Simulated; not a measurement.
Te₂Pt:
Space group P-3m1 (No. 164); a = 4.0434 Å, b = 4.0434 Å, c = 5.3199 Å, α = 90.00°, β = 90.00°, γ = 120.00°

```tsv
atom	site	symmetry	x	y	z
Te	2d	3m.	0.3333	0.6667	0.2559
Pt	1a	-3m.	0.0000	0.0000	0.0000
```

Relaxed with r²SCAN+D4.

### Question
Decompose the optical modes at the zone centre into irreducible representations, and say which are infrared and Raman allowed.

### Answer
Point group -3m: Γ_opt = A1g + A2u + Eg + Eu. Infrared: A2u, Eu. Raman: A1g, Eg.

### Question
Assign frequencies (DFPT, DFT-r²SCAN+D4 with PAW potentials).

### Answer
Eg 108, A1g 153, A2u 165, Eu 170 cm⁻¹.

Symmetry was held in the r²SCAN+D4 relaxation; of distortions, only those at the zone centre were tested. No spin polarisation was allowed. As this level gives no gap, phonon frequencies hold no LO–TO term and depend on the k-mesh and smearing (Fermi–Dirac, 0.1 eV here). Scalar-relativistic: spin–orbit coupling is off unless named, which matters more the heavier the elements.

Potentials: the later of the program's two PAW sets.
